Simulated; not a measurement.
Li (dhcp (α-La type)), relaxed with r²SCAN (plane waves, PAW): a = 3.0915 Å, b = 3.0915 Å, c = 10.1368 Å, α = 90.00°, β = 90.00°, γ = 120.00°.

Q: The same phase is relaxed and computed with r²SCAN+D4 in the same code. What is the cell now?

A: a = b = 3.0872 Å, c = 10.1234 Å, α = β = 90.00°, γ = 120.00°.

Not the usual ambient phase: Li, dhcp (α-La type). All cells were relaxed under the symmetry of their starts (and spin orders); stability against distortions was not tested throughout.

Potentials: the later of the program's two PAW sets.

The program is a plane-wave DFT code.
